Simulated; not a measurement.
# Bi$_{2}$CoTe$_{3}$: computed property card

Bi2CoTe3:
```yaml
crystal:
  lattice:
    - [3.85521, 0.00000, 0.00000]
    - [-1.92761, 3.33871, 0.00000]
    - [0.00000, 0.00000, 12.25968]
  atoms:
    - { symbol: Te, position: [0.33333, 0.66667, 0.60454] }
    - { symbol: Bi, position: [0.66667, 0.33333, 0.82028] }
    - { symbol: Te, position: [0.00000, 0.00000, 0.00000] }
    - { symbol: Bi, position: [0.33333, 0.66667, 0.17972] }
    - { symbol: Te, position: [0.66667, 0.33333, 0.39546] }
    - { symbol: Co, position: [0.00000, 0.00000, 0.50000] }
```

Space group P-3m1 (No. 164); conventional cell a = b = 3.8552 Å, c = 12.2597 Å, α = β = 90.00°, γ = 120.00°.

Method: the unnamed program at the PBE+D3(BJ) level (PAW). Geometry: relaxed at this level of theory. Other levels are named where they apply.

### Cell and energy

```yaml
volume_per_atom: 26.30 Å³
density: 9.05 g/cm³
Formation energy from the elements (no fitted shifts): -0.048 eV/atom
```

### Electronic structure

```yaml
electronic_character: metallic (no gap)
Density of states at the Fermi level: 0.80 states/eV per atom (mean over ±0.08 eV)
Gap with spin–orbit coupling: none (metallic)
```

### Magnetism

```yaml
magnetic_order: non-magnetic (starting moments vanished)
```

### Phonons

```yaml
highest_zone_centre_frequency: 214 cm⁻¹
zone_centre_stability: no imaginary mode at Γ
```

### Charges

```yaml
bader_charges: Te -0.34 to -0.17, Bi +0.31, Co +0.04 e
```

A made-up cell: these elements were put on the sites of a structure type; neither database checked (COD, Materials Project) lists it. Its standing as an ambient phase is unchecked. The cell was relaxed with PBE+D3(BJ) under the symmetry of its start. The workflow began spin-polarised and lost its moments. As this level gives no gap, phonon frequencies hold no LO–TO term and depend on the k-mesh and smearing (Fermi–Dirac, 0.1 eV here). The references are the lowest solids computed at this level, not always the standard phases. Spin–orbit coupling is left out wherever it is not named.

Potentials: the later of the program's two PAW sets.
